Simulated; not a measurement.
Screening candidate structures of NdSb

Computed with an electronic-structure code, DFT PBE, scalar-relativistic, plane waves, PAW, and for the lanthanide a 4f-in-core norm-conserving potential. The screen uses 660 eV, coarse Γ-centred meshes (up to 0.6 Å⁻¹ on the start cell), Gaussian smearing of 0.2 eV, tolerances of 0.08 eV/Å and 0.8 GPa and 16 steps at most, with the symmetry of each start kept. No spin polarisation. Energies are free energies per atom, good to about 0.1 eV/atom between metallic cells, end volumes are rough, and groups of ends are read at 0.1 Å.

The candidates are structure types from databases with the species swapped and random cells on Wyckoff sites, with guessed sizes.

| # | made from | sites | V start (Å³/atom) |
| --- | --- | --- | --- |
| 1 | random sites (I4/mmm) | Nd 2a; Sb 2b | 34.5 |
| 2 | CrB cell (Cmcm) | Nd 4c; Sb 4c | 24.8 |
| 3 | random sites (P4/mmm) | Nd 1b; Sb 1a | 28.4 |
| 4 | random sites (Pmm2) | Nd 1a; Sb 1a | 35.3 |
| 5 | random sites (P4/mmm) | Nd 1d; Sb 1a | 29.6 |
| 6 | random sites (Cmcm) | Nd 4b; Sb 4c | 32.2 |
| 7 | LaS cell (Fm-3m) | Nd 4a; Sb 4b | 27.3 |
| 8 | MgTe cell (F-43m) | Nd 4a; Sb 4c | 38.3 |
| 9 | LiMg cell (C2/m) | Nd 4i; Sb 4i | 39.0 |
| 10 | CeSi cell (Pnma) | Nd 4c; Sb 4c | 31.2 |
| 11 | random sites (P6/mmm) | Nd 1a; Sb 1b | 35.7 |
| 12 | BeO cell (P6_3mc) | Nd 2b; Sb 2b | 24.8 |
| 13 | random sites (P3m1) | Nd 3d; Sb 3d | 30.7 |
| 14 | TmRh cell (Pm-3m) | Nd 1b; Sb 1a | 29.4 |
| 15 | random sites (Pmmn) | Nd 2a; Sb 2b | 28.7 |
| 16 | random sites (P3m1) | Nd 1a, 1b, 1c; Sb 3d | 36.1 |
| 17 | NaIn cell (Fd-3m) | Nd 8a; Sb 8b | 31.2 |
| 18 | random sites (Cmmm) | Nd 2d; Sb 2b | 29.7 |
| 19 | random sites (Cmmm) | Nd 2d, 2b; Sb 4e | 30.1 |
| 20 | BaPd cell (P6_3/mmc) | Nd 2c; Sb 2a | 35.8 |
| 21 | CaTe cell (P6_3/mmc) | Nd 2a; Sb 2d | 32.9 |

Question: What does the screen give?

Answer: The lowest end has space group Fm-3m (No. 225) and 32.5 Å³/atom; candidates 1, 7, 10 and 15 all fall into it. The lowest start before relaxing, candidate 21, ends close behind.

| # | E start (eV/atom) | E end (eV/atom) | end group | V end (Å³/atom) | finished | same end as |
| --- | --- | --- | --- | --- | --- | --- |
| 1 | 0.78 | 0.00 | Fm-3m | 32.5 | yes | - |
| 15 | 1.56 | 0.00 | Fm-3m | 32.4 | yes | 1 |
| 7 | 0.20 | 0.00 | Fm-3m | 32.3 | yes | 1 |
| 10 | 0.63 | 0.01 | Immm | 32.7 | yes | 1 |
| 20 | 0.55 | 0.11 | P6_3/mmc | 32.2 | yes | - |
| 21 | 0.14 | 0.13 | P6_3/mmc | 33.8 | yes | - |
| 2 | 0.87 | 0.14 | Cmcm | 30.8 | yes | - |
| 6 | 2.50 | 0.24 | Cmmm | 29.9 | yes | - |
| 18 | 0.82 | 0.25 | Cmmm | 30.0 | yes | 6 |
| 12 | 3.10 | 0.25 | P6_3/mmc | 40.1 | yes | - |
| 9 | 0.88 | 0.29 | I4_1/amd | 29.2 | yes | - |
| 14 | 0.31 | 0.31 | Pm-3m | 29.4 | yes | - |
| 5 | 0.40 | 0.32 | P4/mmm | 29.4 | yes | - |
| 19 | 1.39 | 0.53 | P4/mmm | 31.9 | yes | - |
| 8 | 0.73 | 0.56 | F-43m | 45.3 | yes | - |
| 17 | 0.81 | 0.78 | Fd-3m | 28.8 | yes | - |
| 13 | 3.42 | 0.80 | P-6m2 | 36.2 | yes | - |
| 16 | 4.10 | 0.91 | P6mm | 32.7 | stopped early | - |
| 11 | 1.49 | 1.25 | P6/mmm | 33.6 | yes | - |
| 3 | 2.06 | 1.30 | P4/mmm | 34.3 | yes | - |
| 4 | 4.04 | 1.38 | P4/mmm | 35.5 | yes | - |

Energies count from the lowest end; groups are read at 0.1 Å. Cells stopped early, at the step cap or the time limit, are upper bounds. Ends are matched loosely, so a merged end can be a slightly distorted copy, and ends listed apart can be strained forms of one structure.

These runs have no spin–orbit coupling, which can matter for Sb. The runs shown took about 20 CPU minutes on Intel(R) Xeon(R) Platinum 8375C CPU @ 2.90GHz (Ice Lake), a shared host. Some structure types and database cells were kept out of the candidates from the start, so a known form may be missing.

The lanthanide is trivalent by construction, without f bands, f moments or other valences.
